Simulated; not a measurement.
One crystal and one scan (frozen-phonon scan) at two levels, PBE (plane waves to 420 eV, PAW, scalar-relativistic) and PBEsol (plane waves to 420 eV, PAW, scalar-relativistic), each from its own relaxed cell and on its own mesh. The cell shown is that of PBE.

Starting cell, CaF2 (fluorite):

```
CELL_PARAMETERS angstrom
      0.00000     2.75548     2.75548
      2.75548     0.00000     2.75548
      2.75548     2.75548     0.00000
ATOMIC_POSITIONS crystal
  Ca 0.00000 0.00000 0.00000
  F  0.75000 0.75000 0.75000
  F  0.25000 0.25000 0.25000
```

The atoms are displaced by Q × the pattern below (from a DFPT mode at Γ, largest move 1; Q in Å), at fixed cell. It is one choice among 3 degenerate patterns.

```tsv
atom	x	y	z
F2	0.000	0.000	1.000
F3	0.000	0.000	-1.000
```

Atoms not listed stay in place.

CaF2 was relaxed with its symmetry unable to fall. The relaxation of CaF2 began in Pca2_1 and ended in this group. Percentages come from the unrounded values. Both scans cover Q from -0.100 to 0.100 Å.

```
quantity                                                                                    PBE  PBEsol     PBE − PBEsol
----------------------------------------------------------------------------------------  -----  ------  ---------------
Lattice constant a (Å)                                                                    5.511   5.420  +0.091 (+1.7 %)
Band gap of the relaxed cell, no spin-orbit coupling (eV)                                  7.14    7.25   -0.11 (-1.5 %)
Energy at Q = 0.100 Å (meV/cell)                                                           66.8    72.7    -5.9 (-8.2 %)
Harmonic wavenumber from the curvature (finite differences) (cm⁻¹ (negative: imaginary))    306     319     -13 (-4.1 %)
```

PBE gives the higher value for: lattice constant a. PBE gives the lower value for: energy at Q = 0.100 Å; harmonic wavenumber from the curvature. They agree on: band gap of the relaxed cell, no spin-orbit coupling (within 1.5 %). Both give the same space group of the distorted cell: Immm (No. 71), lowered from Fm-3m. Neither level is exact: the differences show how much the result hangs on the functional.

ΔE (meV/cell), each from the undisplaced structure of its own level:

```json
[
 {"Q (Å)": "-0.100", "PBE": "66.8", "PBEsol": "72.7"},
 {"Q (Å)": "-0.083", "PBE": "46.1", "PBEsol": "50.1"},
 {"Q (Å)": "-0.067", "PBE": "29.3", "PBEsol": "31.9"},
 {"Q (Å)": "-0.050", "PBE": "16.4", "PBEsol": "17.9"},
 {"Q (Å)": "-0.033", "PBE": "7.3", "PBEsol": "7.9"},
 {"Q (Å)": "-0.017", "PBE": "1.8", "PBEsol": "2.0"},
 {"Q (Å)": "0.000", "PBE": "0.0", "PBEsol": "0.0"},
 {"Q (Å)": "0.017", "PBE": "1.8", "PBEsol": "2.0"},
 {"Q (Å)": "0.033", "PBE": "7.3", "PBEsol": "7.9"},
 {"Q (Å)": "0.050", "PBE": "16.4", "PBEsol": "17.9"},
 {"Q (Å)": "0.067", "PBE": "29.3", "PBEsol": "31.9"},
 {"Q (Å)": "0.083", "PBE": "46.1", "PBEsol": "50.1"},
 {"Q (Å)": "0.100", "PBE": "66.8", "PBEsol": "72.7"}
]
```

(A displaced cell: forces are minus the slopes of the energy, force constants its curvatures, and phonons follow from these.)
